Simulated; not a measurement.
TeO₂:
```
TeO2
1.0
    4.29518     0.00000     0.00000
    0.00000     4.94037     0.00000
    0.00000     0.00000     8.56497
Te O
4 8
Cartesian
  1.55822   0.13970   5.15256
  0.58937   4.80067   0.87008
  3.70580   2.33048   3.41241
  2.73696   2.60988   7.69489
  3.34170   0.69394   4.62557
  3.10106   4.24643   0.34308
  1.19412   1.77624   3.93940
  0.95347   3.16412   8.22188
  0.77550   3.80895   2.44342
  1.37209   1.13142   6.72590
  2.92309   3.60160   6.12155
  3.51967   1.33877   1.83907
```

Cartesian axes are those of the cell as given.

### Question
Give the proper piezoelectric stress tensor with relaxed ions from PBEsol (plane waves, PAW).

### Answer
In C/m², rows x, y, z, Voigt columns; mesh uncertainty up to 0.00.
```
0.00  0.00  0.00  0.05  0.00  0.00
0.00  0.00  0.00  0.00  0.76  0.00
0.00  0.00  0.00  0.00  0.00  0.16
```

The elastic tensor of the same run (GPa):

```
50.3   8.0   1.5   0.0   0.0   0.0
 8.0  49.9  25.5   0.0   0.0   0.0
 1.5  25.5  51.9   0.0   0.0   0.0
 0.0   0.0   0.0  47.9   0.0   0.0
 0.0   0.0   0.0   0.0  38.8   0.0
 0.0   0.0   0.0   0.0   0.0  28.6
```

### Question
Convert to strain constants d = e·S.

### Answer
In pC/N:
```
 0.0   0.0   0.0   1.1   0.0   0.0
 0.0   0.0   0.0   0.0  19.6   0.0
 0.0   0.0   0.0   0.0   0.0   5.5
```

Space group P2_12_12_1. The first step of the workflow began from a Materials Project structure, measured or hypothetical; the Crystallography Open Database files this formula in space group No. 19, but the cells were not matched. Whether it is the stable phase at ambient conditions was not checked. The PBEsol relaxation kept the symmetry of its start; whether a distortion lowers the energy is not shown. Signs of piezoelectric constants follow the polarity of the cell as given. Spin–orbit coupling is left out wherever it is not named.

Potentials: the earlier of the program's two PAW sets. The files were generated under PBE; for other functionals the program regenerates the frozen cores, and for LDA and PBEsol the local potential too.
